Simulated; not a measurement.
An unnamed-code run. Input:

Unnamed-code input:
```yaml
crystal:
  lattice:
    - [16.3842536092, 0.0, 0.0]
    - [0.0, 3.4607884697, 0.0]
    - [0.0, 0.0, 6.2103638728]
  atoms:
    - { symbol: Ge, position: [0.429054374, 0.25, 0.9377348178] }
    - { symbol: Ge, position: [0.570945626, 0.75, 0.0622651822] }
    - { symbol: Ge, position: [0.070945626, 0.75, 0.4377348178] }
    - { symbol: Ge, position: [0.929054374, 0.25, 0.5622651822] }
    - { symbol: Ge, position: [0.731958841, 0.25, 0.8406877268] }
    - { symbol: Ge, position: [0.268041159, 0.75, 0.1593122732] }
    - { symbol: Ge, position: [0.768041159, 0.75, 0.3406877268] }
    - { symbol: Ge, position: [0.231958841, 0.25, 0.6593122732] }
    - { symbol: Ge, position: [0.3883034705, 0.75, 0.4107623632] }
    - { symbol: Ge, position: [0.6116965295, 0.25, 0.5892376368] }
    - { symbol: Ge, position: [0.1116965295, 0.25, 0.9107623632] }
    - { symbol: Ge, position: [0.8883034705, 0.75, 0.0892376368] }
    - { symbol: Pt, position: [0.6706443359, 0.25, 0.2084596877] }
    - { symbol: Pt, position: [0.3293556641, 0.75, 0.7915403123] }
    - { symbol: Pt, position: [0.8293556641, 0.75, 0.7084596877] }
    - { symbol: Pt, position: [0.1706443359, 0.25, 0.2915403123] }
    - { symbol: Pt, position: [0.9932879491, 0.25, 0.1965337369] }
    - { symbol: Pt, position: [0.0067120509, 0.75, 0.8034662631] }
    - { symbol: Pt, position: [0.5067120509, 0.75, 0.6965337369] }
    - { symbol: Pt, position: [0.4932879491, 0.25, 0.3034662631] }
kpoints:
  mp_grid: { grid: [3, 12, 7] }
hamiltonian:
  xc: r2scan
  pseudopotentials: { kind: paw }
scf:
  occupations: { method: gaussian, width: 0.05 }
relax:
  f_tol: 0.01
  max_steps: 60
  cell: { stress_tol: 0.015 }
output: { eigenvalues: true }
```

Output (shortened):

```
Relaxation: its limit of steps is 60 (relax.max_steps)
Pseudopotentials: kind: paw
Pseudopotential: Ge, paw, valence charge 14
Pseudopotential: Pt, paw, valence charge 18
Functional definition: r2SCAN
Crystal: 20 atoms, lattice volume = 352.143 Å³
Basis set: ecut = 500 eV, 8937 PW (Γ), exchange–correlation on 480×108×192 points (64 copies of the dense FFT grid, shifted against one another)
Bands: 188, of which v1, the nominal top of the filled ones, is band 156 counted from 1 (155 counted from 0)
Symmetry: 8 space group operations
Space group: Pnma (ITA 62), of the structure as read, at distance tolerance 7.1e-5 Å
k-points: 56 of 252
PAW frozen core: Ge, regenerated for the run's functional
PAW frozen core: Pt, regenerated for the run's functional
Initial wavefunctions: pseudopotential atomic-orbital guess
Eigensolver: davidson
Functional: x = r2scan, c = r2scan; τ floored in thin density (d = 2e-4 eV/Å³)
all-band conjugate gradients solve this SCF's bands
SCF 1 converged in 10 iterations: F = -151937.330743 eV  dr2 = 3.91e-8
relax step   1: F+E_penalty+E_count = -151937.33074337 eV  Δ(F+E_penalty+E_count) = +0.000e0 eV  max|allowed force component| = 3.498e-2 eV/Å  Δτ_max = 0.0000 Å  P = -0.041 GPa  Ω = 352.143 Å³  (10 SCF iters, dr2 threshold 1.00e-7 eV, accepted)
density extrapolation: transplant  |δρ|_rms = 4.791e-2 e/Å³  SAD shift = 4.459e-2 e/Å³
Crystal: 20 atoms, lattice volume = 351.936 Å³
Basis set: ecut = 500 eV, 8929 PW (Γ), exchange–correlation on 480×108×192 points (64 copies of the dense FFT grid, shifted against one another)
Initial density: handed on by an earlier stage of this run
Initial wavefunctions: those handed on with the density
SCF 2 converged in 7 iterations: F = -151937.331316 eV  dr2 = 1.99e-8
relax step   2: F+E_penalty+E_count = -151937.33131624 eV  Δ(F+E_penalty+E_count) = -5.729e-4 eV  max|allowed force component| = 1.968e-2 eV/Å  Δτ_max = 0.0072 Å  P = +0.048 GPa  Ω = 351.936 Å³  energy of the carried Pulay correction = +8.496e-5 eV  (7 SCF …
density extrapolation: transplant  |δρ|_rms = 4.794e-2 e/Å³  SAD shift = 1.552e-2 e/Å³
Crystal: 20 atoms, lattice volume = 352.039 Å³
SCF 3 converged in 6 iterations: F = -151937.331480 eV  dr2 = 1.71e-8
relax step   3: F+E_penalty+E_count = -151937.33147956 eV  Δ(F+E_penalty+E_count) = -1.633e-4 eV  max|allowed force component| = 5.129e-3 eV/Å  Δτ_max = 0.0026 Å  P = +0.002 GPa  Ω = 352.039 Å³  energy of the carried Pulay correction = +4.247e-5 eV  (6 SCF …
Crystal: 20 atoms, lattice volume = 352.039 Å³
Initial wavefunctions: pseudopotential atomic-orbital guess (no wavefunctions were taken with the density)
SCF 4 converged in 6 iterations: F = -151937.331460 eV  dr2 = 1.03e-11
relax step   4: F+E_penalty+E_count = -151937.33146029 eV  Δ(F+E_penalty+E_count) = +1.927e-5 eV  max|allowed force component| = 5.107e-3 eV/Å  Δτ_max = 0.0000 Å  P = +0.002 GPa  Ω = 352.039 Å³  stress off target by 6.09e-3 GPa  SCF on the basis re-selected …
SCF converged after 6 iterations
Free energy (F): -151937.331460 eV
Harris-Foulkes:  -151937.331460 eV  (|F-HF|=5.82e-11)
Internal energy: -151937.323061 eV  (E = F + TS)
E sigma→0 (E₀):  -151937.327261 eV
Entropy (-TS):   -0.008399 eV (-0.420 meV/atom)
Fermi energy:    14.718083 eV
--- Per-component energies (eV) ---
  E_band       = -3283.734099
  E_kinetic    = 6443.471411
  E_local      = -41691.046442  (includes V_loc(G=0)·N_el)
  E_nonlocal   = 6637.500777
  E_hartree    = 17456.908713
  E_xc         = -2840.063692
  E_vxc        = -3534.108999  (∫ρ·V_xc dr)
  E_paw        = -100240.704985  (= ΣΔE_a)
  E_vpaw       = -6275.384967  (= ΣTr[D̂ρ^β])
  E_aug_tail   = 0.001426  (compensation charges beyond the density's cutoff)
  E_vtau       = 222.015080  (kinetic-family band-sum trace: ∫τ·v_τ [+ j·A + Jᵃ·Aᵃ] dr)
  E_ewald      = -37688.509125
  E_core_change = -14.881145  (= ΣΔE_core)
  E_smearing   = -0.008399  (= −TS)
  E_closure    =  0.000000  (closes the sum)
  Σ components = -151937.331460   (vs F -151937.331460, Δ=0.00e0)
--- Forces (eV/Å), atoms counted from 1 ---
  atom   1  Ge     0.00029958     0.00000000    -0.00230597
  atom   2  Ge    -0.00029958     0.00000000     0.00230597
  atom   3  Ge    -0.00029958     0.00000000    -0.00230597
  atom   4  Ge     0.00029958     0.00000000     0.00230597
  atom   5  Ge    -0.00151017     0.00000000     0.00111256
  atom   6  Ge     0.00151017     0.00000000    -0.00111256
  atom   7  Ge     0.00151017     0.00000000     0.00111256
  atom   8  Ge    -0.00151017     0.00000000    -0.00111256
  atom   9  Ge    -0.00376563     0.00000000     0.00271418
  atom  10  Ge     0.00376563     0.00000000    -0.00271418
  atom  11  Ge     0.00376563     0.00000000     0.00271418
  atom  12  Ge    -0.00376563     0.00000000    -0.00271418
  atom  13  Pt    -0.00177880     0.00000000     0.00040750
  atom  14  Pt     0.00177880     0.00000000    -0.00040750
  atom  15  Pt     0.00177880     0.00000000     0.00040750
  atom  16  Pt    -0.00177880     0.00000000    -0.00040750
  atom  17  Pt     0.00510711     0.00000000     0.00119655
  atom  18  Pt    -0.00510711     0.00000000    -0.00119655
  atom  19  Pt    -0.00510711     0.00000000     0.00119655
  atom  20  Pt     0.00510711     0.00000000    -0.00119655
  max |Σ_I F_I| component: 1.30e-18 eV/Å
--- Stress (GPa, compression-positive) ---
        0.006091       0.000000       0.000000
        0.000000       0.001091       0.000000
        0.000000       0.000000      -0.002674
  P = ⅓ Tr σ = 0.0015 GPa (0.015 kbar)
  The stress holds the Pulay correction. Without it, at fixed plane waves, as pw.x and ABINIT print it: P = -0.0642 GPa
  The stress includes an estimate of the error left by incomplete SCF convergence (largest component 0.0000 GPa).
--- Band table (eV; the first three rows and the last of 56) ---
  k-point 0: bands = ["-86.2867", "-86.2867", "-86.2827", "-86.2827", "-86.1526", "-86.1526", "-86.1526", "-86.1526", "-39.9812", "-39.9812", "-39.9565", "-39.9564", "-39.9453", "-39.9453", "-39.9067", "-39.9067", "-39.8674", "-39.8674", "-39.8359", …
  k-point 1: bands = ["-86.2867", "-86.2867", "-86.2827", "-86.2827", "-86.1526", "-86.1526", "-86.1526", "-86.1526", "-39.9809", "-39.9809", "-39.9564", "-39.9564", "-39.9454", "-39.9453", "-39.9070", "-39.9070", "-39.8674", "-39.8674", "-39.8360", …
  k-point 2: bands = ["-86.2866", "-86.2866", "-86.2827", "-86.2827", "-86.1526", "-86.1526", "-86.1526", "-86.1526", "-39.9802", "-39.9802", "-39.9564", "-39.9563", "-39.9455", "-39.9454", "-39.9077", "-39.9077", "-39.8673", "-39.8673", "-39.8361", …
  k-point 55: bands = ["-86.2843", "-86.2843", "-86.2843", "-86.2843", "-86.1523", "-86.1523", "-86.1523", "-86.1523", "-39.9545", "-39.9545", "-39.9545", "-39.9545", "-39.9475", "-39.9475", "-39.9475", "-39.9475", "-39.8614", "-39.8614", "-39.8614", …
  band table: 188 of 188 bands, residual norms ≤ 1.0e-3 eV
--- Relaxed structure (3 steps of the walk, 3 accepted, 1 SCFs on fresh bases) ---
  F+E_penalty+E_count = -151937.33146029 eV   max|allowed force component| = 5.107e-3 eV/Å   (the final SCF, on the basis selected at the relaxed cell)
to start a new deck from the relaxed geometry:
  cell:  # Å, volume = 352.0393 Å³
    - [16.39698355022404, 0.0, 0.0]
    - [0.0, 3.4567329874608483, 0.0]
    - [0.0, 0.0, 6.210996745661744]
  atoms:
    - { symbol: Ge, position: [0.4293339764667973, 0.24999999999999997, 0.9376596264643272] }
    - { symbol: Ge, position: [0.5706660235332026, 0.75, 0.062340373535672663] }
    - { symbol: Ge, position: [0.0706660235332027, 0.75, 0.43765962646432727] }
    - { symbol: Ge, position: [0.9293339764667972, 0.24999999999999997, 0.5623403735356726] }
    - { symbol: Ge, position: [0.7318422027068487, 0.24999999999999997, 0.8402524130811317] }
    - { symbol: Ge, position: [0.26815779729315103, 0.75, 0.15974758691886823] }
    - { symbol: Ge, position: [0.768157797293151, 0.75, 0.3402524130811317] }
    - { symbol: Ge, position: [0.23184220270684885, 0.24999999999999997, 0.659747586918868] }
    - { symbol: Ge, position: [0.3883678386504334, 0.75, 0.41132419707500334] }
    - { symbol: Ge, position: [0.6116321613495664, 0.24999999999999997, 0.5886758029249964] }
    - { symbol: Ge, position: [0.1116321613495666, 0.24999999999999997, 0.9113241970750033] }
    - { symbol: Ge, position: [0.8883678386504335, 0.75, 0.08867580292499656] }
    - { symbol: Pt, position: [0.6705482698402692, 0.24999999999999997, 0.20810017023154856] }
    - { symbol: Pt, position: [0.32945173015973084, 0.75, 0.7918998297684513] }
    - { symbol: Pt, position: [0.8294517301597306, 0.75, 0.7081001702315486] }
    - { symbol: Pt, position: [0.1705482698402691, 0.24999999999999997, 0.29189982976845136] }
    - { symbol: Pt, position: [0.9932513071266315, 0.24999999999999997, 0.19639400351482308] }
    - { symbol: Pt, position: [0.006748692873368565, 0.75, 0.8036059964851768] }
    - { symbol: Pt, position: [0.5067486928733687, 0.75, 0.696394003514823] }
    - { symbol: Pt, position: [0.49325130712663134, 0.24999999999999997, 0.30360599648517683] }
```

Cost: roughly 16 core-minutes on shared cores.

The workflow started from a Materials Project entry (that database holds measured and hypothetical structures alike); the Crystallography Open Database copy checked does not list it. Whether it is the stable phase at ambient conditions was not checked. The r²SCAN relaxation kept the symmetry of its start; whether a distortion lowers the energy is not shown. The run is not spin-polarised. Scalar-relativistic: spin–orbit coupling is off unless named, which matters more the heavier the elements.

Potentials: the later of the program's two PAW sets.

The unnamed code is a plane-wave DFT program.
